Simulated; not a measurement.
A distorted cell of Mg$_{2}$Si (antifluorite type, space group Fm-3m):

```
Mg2Si
1.0
    0.00000     3.16274     3.16274
    3.16274     0.00000     3.16274
    3.16274     3.16274     0.00000
Si Mg
1 2
Cartesian
  0.00000   0.00000   0.00000
  1.86542   1.29731   1.29731
  4.74410   4.74410   4.74410
```

All values below come from PBEsol (plane waves to 420 eV, PAW, scalar-relativistic). k mesh 10×10×10 (Γ-centred), Fermi-Dirac smearing 0.05 eV. The energy includes the smearing's −TS. Stress and pressure are positive under compression. As the smearing reaches across the gap at some points, energies and forces of such displacements shift with the k mesh and the smearing. Mg2Si was relaxed with its symmetry unable to fall. The PAW data are the program's earlier set.

### Question
Predict the force on every atom, in eV/Å.

### Answer
```tsv
atom	Fx	Fy	Fz
Si1	0.257	-0.257	-0.257
Mg2	-0.697	0.697	0.697
Mg3	0.440	-0.440	-0.440
```

### Question
What is the stress tensor (GPa)?

### Answer
```
    2.0      1.1      1.1
    1.1      2.0     -1.1
    1.1     -1.1      2.0
```
The pressure, a third of the trace, is 2.0 GPa.

### Question
In it atom 2 sits (0.284, -0.284, -0.284) Å away from its relaxed site. What is its energy relative to the relaxed cell?

### Answer
363 meV/cell.

(A displaced cell: forces are minus the slopes of the energy, force constants its curvatures, and phonons follow from these.)
